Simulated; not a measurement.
Input file for the program:

Input:
```yaml
crystal:
  lattice:
    - [-1.693679181, 1.693679181, 2.2559912481]
    - [1.693679181, -1.693679181, 2.2559912481]
    - [1.693679181, 1.693679181, -2.2559912481]
  atoms:
    - { symbol: In, position: [0.0, 0.0, 0.0] }
kpoints:
  mp_grid: { grid: [17, 17, 17] }
  band_path:
    path:
      - [[0.0, 0.0, 0.0], [0.0, 0.0, 0.5], [0.25, 0.25, 0.25], [0.0, 0.5, 0.0], [0.0, 0.0, 0.0], [0.5, 0.5, -0.5], [0.3909053509, 0.6090946491, -0.3909053509]]  # Γ-X-P-N-Γ-M-S
      - [[-0.3909053509, 0.3909053509, 0.3909053509], [0.0, 0.0, 0.0]]  # S_0-Γ
      - [[0.0, 0.0, 0.5], [-0.2818107019, 0.2818107019, 0.5]]  # X-R
      - [[0.5, 0.5, -0.2818107019], [0.5, 0.5, -0.5]]  # G-M
    npoints: 12
hamiltonian:
  xc: r2scan
  dispersion: d4
  pseudopotentials: { kind: paw }
scf:
  n_extra_bands: 8
  convergence: { dr2_threshold: 0.0000000001 }
  occupations: { method: gaussian, width: 0.1 }
checkpoint: { write: metal.run }
output:
  forces: true
  stress: true
  eigenvalues: true
  cutoff_correction: 700 eV
  dos:
    e_range: [-15.0, 12.0]
    de: 0.05
    nscf_kmesh: { grid: [26, 26, 26] }
    projected: { site_lists: { cell: [In] } }
```

Output (shortened):

```
Pseudopotential: In, paw, valence charge 13
Functional definition: r2SCAN
Crystal: 1 atoms, lattice volume = 25.886 Å³
Basis set: ecut = 500 eV, 645 PW (Γ), exchange–correlation on 96×96×96 points (64 copies of the dense FFT grid, shifted against one another)
Bands: 15, of which v1, the nominal top of the filled ones, is band 7 counted from 1 (6 counted from 0)
Symmetry: 16 space group operations
Space group: I4/mmm (ITA 139), of the structure as read, at distance tolerance 3.0e-5 Å
k-points: 405 of 4913
SCF iter   1: F=—  HF=-5611.932007 eV  |F-HF|=—  |Δ(HF+E_count)|=         —  Δρ=7.85e-3  dr2=8.34e-3  dr2_τ=1.32e-3  ethr=1.77e-3  ⟨swp⟩=5.0  Hψ=33765  notcnv=0  defer=265
preconditioner: auto → none
SCF iter   2: F=—  HF=-5611.936315 eV  |F-HF|=—  |Δ(HF+E_count)|=   4.31e-3  Δρ=3.65e-3  dr2=1.83e-3  dr2_τ=7.49e-5  ethr=6.42e-5  ⟨swp⟩=2.9  Hψ=13842  notcnv=0  defer=1286
SCF iter   3: F=—  HF=-5611.936283 eV  |F-HF|=—  |Δ(HF+E_count)|=   3.18e-5  Δρ=3.46e-4  dr2=1.88e-5  dr2_τ=9.78e-7  ethr=1.41e-5  ⟨swp⟩=2.9  Hψ=7398  notcnv=0  defer=1286
SCF iter   4: F=—  HF=-5611.936301 eV  |F-HF|=—  |Δ(HF+E_count)|=   1.85e-5  Δρ=8.30e-5  dr2=1.53e-6  dr2_τ=7.48e-8  ethr=1.45e-7  ⟨swp⟩=3.0  Hψ=7442  notcnv=0  defer=1286
SCF iter   5: F=—  HF=-5611.936302 eV  |F-HF|=—  |Δ(HF+E_count)|=   2.36e-7  Δρ=1.83e-5  dr2=5.38e-8  dr2_τ=3.97e-9  ethr=1.18e-8  ⟨swp⟩=2.2  Hψ=7161  notcnv=0  defer=1286
SCF iter   6: F=—  HF=-5611.936302 eV  |F-HF|=—  |Δ(HF+E_count)|=   1.09e-7  Δρ=3.84e-6  dr2=3.97e-9  dr2_τ=3.56e-11  ethr=4.14e-10  ⟨swp⟩=2.1  Hψ=7319  notcnv=0  defer=1286
SCF iter   7: F=-5611.936302 eV  HF=-5611.936302 eV  |F-HF|=1.73e-11  |Δ(HF+E_count)|=   4.26e-9  Δρ=4.03e-7  dr2=2.70e-11  dr2_τ=1.32e-12  ethr=1.00e-12  ⟨swp⟩=8.6  Hψ=33456  notcnv=0
SCF 1 converged in 7 iterations: F = -5611.936302 eV  dr2 = 2.70e-11
NSCF: frozen V_eff on 112 k-points
NSCF: frozen V_eff on 1330 k-points
SCF converged after 7 iterations
Free energy (F): -5611.936302 eV
Harris-Foulkes:  -5611.936302 eV  (|F-HF|=1.73e-11)
Internal energy: -5611.934639 eV  (E = F + TS)
E sigma→0 (E₀):  -5611.935470 eV
Entropy (-TS):   -0.001663 eV (-1.663 meV/atom)
Estimated correction to a cutoff of 700 eV: -0.000464 eV
Fermi energy:    10.402261 eV
--- Per-component energies (eV) ---
  E_band       = -29.075693
  E_kinetic    = 241.401238
  E_local      = -1070.557351  (includes V_loc(G=0)·N_el)
  E_nonlocal   = 366.578051
  E_hartree    = 420.874434
  E_xc         = -201.605347
  E_vxc        = -107.759621  (∫ρ·V_xc dr)
  E_paw        = -4181.486299  (= ΣΔE_a)
  E_vpaw       = -308.140877  (= ΣTr[D̂ρ^β])
  E_aug_tail   = 0.000008  (compensation charges beyond the density's cutoff)
  E_vtau       = 7.653960  (kinetic-family band-sum trace: ∫τ·v_τ [+ j·A + Jᵃ·Aᵃ] dr)
  E_ewald      = -1187.988513
  E_disp       = -0.116406  (pairwise vdW)
  E_core_change = 0.965546  (= ΣΔE_core)
  E_smearing   = -0.001663  (= −TS)
  E_closure    = 0.000000  (closes the sum)
  Σ components = -5611.936302   (vs F -5611.936302, Δ=0.00e0)
  [band-id]    e_kinetic+e_local+e_nonlocal+2·e_hartree+e_vxc+e_vpaw+e_augmentation_tail+e_vtau = -29.075724   (vs E_band -29.075693, Δ=-3.06e-5)
--- Forces (eV/Å), atoms counted from 1 ---
  atom   1  In     0.00000000     0.00000000     0.00000000
  max |Σ_I F_I| component: 0.0 eV/Å
--- Stress (GPa, compression-positive) ---
       -0.004002       0.000000       0.000000
        0.000000      -0.004002       0.000000
        0.000000       0.000000      -0.002228
  P = ⅓ Tr σ = -0.0034 GPa (-0.034 kbar)
--- Band table (eV; the first three rows and the last of 405) ---
  k-point 0: bands = ["-4.9507", "-4.9507", "-4.8676", "-4.7849", "-4.7017", "0.2511", "21.5561", "21.7545", "21.7545", "22.4978", "25.0243", "25.0243", "25.1958", "27.8735", "27.9364"]
  k-point 1: bands = ["-4.9582", "-4.9366", "-4.8581", "-4.7884", "-4.7013", "0.3543", "20.8954", "21.0986", "21.4129", "22.0396", "25.6618", "25.7919", "25.9755", "26.1636", "28.0652"]
  k-point 2: bands = ["-4.9797", "-4.8958", "-4.8305", "-4.8035", "-4.6964", "0.6652", "19.6609", "19.8834", "20.5505", "21.2285", "23.7417", "27.0078", "27.3413", "27.5356", "28.4744"]
  k-point 404: bands = ["-5.1368", "-5.0588", "-4.5923", "-4.5288", "-4.5232", "8.4002", "9.1343", "13.4680", "14.1148", "17.7723", "18.4273", "32.0489", "34.6986", "35.3184", "35.4097"]
```

Cost: around 50 core-seconds (rough) on shared cores.

Its axis ratio c/a = 1.33 departs by over 6 % from that of the usual cell of this phase: another minimum, or an error of the functional. Symmetry was held in the r²SCAN+D4 relaxation; its stability against distortions is not shown here. The pairwise dispersion correction was not fitted to metals. Spin–orbit coupling is left out wherever it is not named.

Potentials: the later of the program's two PAW sets.

The program is a plane-wave DFT code.
